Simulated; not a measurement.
## LuHg6Sb2: settings compared

The input file (plane waves):

```yaml
crystal:
  lattice:
    - [8.184491, 0.0, 0.0]
    - [-4.092245, 7.087982, 0.0]
    - [0.0, 0.0, 4.210453]
  atoms:
    - { symbol: Sb, position: [0.3333, 0.6667, 0.0] }
    - { symbol: Sb, position: [0.6667, 0.3333, 0.0] }
    - { symbol: Hg, position: [0.242, 0.0, 0.0] }
    - { symbol: Hg, position: [0.758, 0.758, 0.0] }
    - { symbol: Hg, position: [0.0, 0.242, 0.0] }
    - { symbol: Hg, position: [0.597, 0.0, 0.5] }
    - { symbol: Hg, position: [0.403, 0.403, 0.5] }
    - { symbol: Hg, position: [0.0, 0.597, 0.5] }
    - { symbol: Lu, position: [0.0, 0.0, 0.5] }
  symmetry: { tolerance: 0.0003 }
kpoints:
  mp_grid: { grid: [3, 3, 4], shift: [0, 0, 0] }
magnetization:
  spin_polarized: false
scf:
  occupations: { method: fermi_dirac }
hamiltonian:
  pseudopotentials: { kind: paw }
  xc: r2scan
basis:
  ecutwfc: 500
output:
  forces: true
  stress: true
  eigenvalues: true
```

The command:

```bash
dft run input.yaml --threads 1 --pin off --max-ram 2560MiB --backend cpu --events-out ev --progress --plain --runs-dir out
```

Origin of the cell: a known structure type with other elements, at an estimated volume, so it need not be a known compound.

The smearing width isn't typed, so it takes its default of 0.1 eV.

Output of this run (shortened):

```
Warning: the atoms were moved onto the symmetric positions of the space group found under crystal.symmetry.tolerance 3.0e-4 (fractional; no operation is sought that the atoms, as they stand i […]
Pseudopotentials: kind: paw
Pseudopotential: Sb, paw, valence charge 15, recommended cutoff 500 eV (meta_gga), Sb.paw
Pseudopotential: Hg, paw, valence charge 20, recommended cutoff 500 eV (meta_gga), Hg.paw
Pseudopotential: Lu, paw, valence charge 25, recommended cutoff 500 eV (meta_gga), Lu.paw
Functional definition: r2SCAN
  exchange = r2scan_x(k0 = k0, k1 = k1, a1 = a1)
  correlation = r2scan_c
Crystal: 9 atoms, lattice volume = 244.255 Å³
Basis set: ecut = 500 eV, 6201 PW (Γ), exchange–correlation on 240×240×128 points (64 copies of the dense FFT grid, shifted against one another)
Bands: 105, of which v1, the nominal top of the filled ones, is band 88 counted from 1 (87 counted from 0)
[… 12 lines left out …]
Initial density: superposition of atomic densities (neutral atoms: chi_scale 0, normalization atom), corrected by the library's trained network
Functional: x = r2scan, c = r2scan; τ floored in thin density (d = 2e-4 eV/Å³)
SCF iter   1: F=—  HF=-110708.301422 eV  Δρ=8.91e-3  dr2=2.56e-1  dr2_τ=3.62e-2  defer=23
SCF iter   2: F=—  HF=-110708.284379 eV  Δρ=5.00e-3  dr2=7.63e-2  dr2_τ=6.22e-3  defer=48
SCF iter   3: F=—  HF=-110708.268005 eV  Δρ=3.18e-3  dr2=3.52e-2  dr2_τ=1.52e-3  defer=48
SCF iter   4: F=—  HF=-110708.264169 eV  Δρ=1.38e-3  dr2=8.83e-3  dr2_τ=1.35e-4  defer=48
SCF iter   5: F=—  HF=-110708.263895 eV  Δρ=3.96e-4  dr2=9.71e-4  dr2_τ=9.81e-6  defer=48
SCF iter   6: F=—  HF=-110708.263913 eV  Δρ=1.66e-4  dr2=1.31e-4  dr2_τ=4.41e-6  defer=48
SCF iter   7: F=—  HF=-110708.263875 eV  Δρ=5.51e-5  dr2=1.47e-5  dr2_τ=2.26e-7  defer=48
SCF iter   8: F=—  HF=-110708.264152 eV  Δρ=2.09e-5  dr2=1.56e-6  dr2_τ=5.86e-8  defer=48
SCF iter   9: F=—  HF=-110708.264152 eV  Δρ=9.17e-6  dr2=2.76e-7  dr2_τ=8.29e-9  defer=48
SCF iter  10: F=-110708.264152 eV  HF=-110708.264152 eV  Δρ=2.84e-6  dr2=3.51e-8  dr2_τ=2.04e-9
SCF 1 converged in 10 iterations: F = -110708.264152 eV  dr2 = 3.51e-8
SCF converged after 10 iterations
Free energy (F): -110708.264152 eV
Harris-Foulkes:  -110708.264152 eV  (|F-HF|=3.29e-8)
Internal energy: -110708.099156 eV  (E = F + TS)
E sigma→0 (E₀):  -110708.181654 eV
Entropy (-TS):   -0.164997 eV (-18.333 meV/atom)
Fermi energy:    12.349813 eV
--- Per-component energies (eV) ---
  E_band       = -3093.353242
  E_kinetic    = 4456.657409
  E_local      = -27607.966144  (includes V_loc(G=0)·N_el)
  E_nonlocal   = 1734.354984
  E_hartree    = 11914.340183
  E_xc         = -1718.852751
  E_vxc        = -2238.940863  (∫ρ·V_xc dr)
  E_paw        = -76415.962873  (= ΣΔE_a)
  E_vpaw       = -3417.863116  (= ΣTr[D̂ρ^β])
  E_aug_tail   = 0.002335  (compensation charges beyond the density's cutoff)
  E_vtau       = 151.703552  (kinetic-family band-sum trace: ∫τ·v_τ [+ j·A + Jᵃ·Aᵃ] dr)
  E_ewald      = -23071.468328
  E_core_change = 0.796031  (= ΣΔE_core)
  E_smearing   = -0.164997  (= −TS)
  Σ components = -110708.264152   (vs F -110708.264152, Δ=0.00e0)
--- Forces (eV/Å), atoms counted from 1 ---
  atom   1  Sb     0.000000     0.000000     0.000000
[… 3 lines left out …]
  atom   5  Hg    -0.534965     0.926587     0.000000
  atom   6  Hg     0.176360    -0.000000     0.000000
  atom   7  Hg    -0.088180    -0.152732     0.000000
  atom   8  Hg    -0.088180     0.152732     0.000000
  atom   9  Lu    -0.000000    -0.000000     0.000000
  max |Σ_I F_I| component: 2.87e-16 eV/Å
--- Stress (GPa, compression-positive) ---
       -1.026057      -0.000000       0.000000
        0.000000      -1.026057       0.000000
        0.000000       0.000000       0.417332
  P = ⅓ Tr σ = -0.5449 GPa (-5.449 kbar)
```

The same input was run again with these changes:

1. `scf.lower_state_search` default → standard; `kpoints.mp_grid.grid` [3, 3, 4] → [2, 2, 3]
2. `hamiltonian.xc` r2scan → lda; `accuracy` default → high
3. `scf.mixing.preconditioner` default → resta
4. `magnetization` { spin_polarized: false } → default; `crystal.atoms[0].spin` default → 2.0; `scf.max_iter` default → 50; typed moments: Sb1 2

```json
{"run": "base", "end": "converged", "SCF iterations": "10", "P (GPa)": "-0.54", "max force component (eV/Å)": "1.070", "moment (μB)": "–", "ΔE(σ→0) (meV/atom)": "0"}
{"run": "1", "end": "converged", "SCF iterations": "10", "P (GPa)": "-0.97", "max force component (eV/Å)": "1.072", "moment (μB)": "–", "ΔE(σ→0) (meV/atom)": "-26.56"}
{"run": "2", "end": "converged", "SCF iterations": "14", "P (GPa)": "-4.64", "max force component (eV/Å)": "0.862", "moment (μB)": "–", "ΔE(σ→0) (meV/atom)": "–"}
{"run": "3", "end": "converged", "SCF iterations": "9", "P (GPa)": "-0.54", "max force component (eV/Å)": "1.070", "moment (μB)": "–", "ΔE(σ→0) (meV/atom)": "0.00"}
{"run": "4", "end": "input refused", "SCF iterations": "0", "P (GPa)": "–", "max force component (eV/Å)": "–", "moment (μB)": "–", "ΔE(σ→0) (meV/atom)": "–"}
```

Energies are compared only where functional, datasets, charge and starting cell are the same.

Not properties of the system: run 1 (too coarse or loose: `kpoints.mp_grid.grid` = [2, 2, 3]).

Caveats of the base run: no moments, though an odd count or open d shells may carry them; no spin-orbit coupling, though heavy elements are present; the k mesh is coarse if the cell is a metal.

The base run ran for 27 s of wall time on 1 CPU thread(s) of a shared host, from the program's own first density.
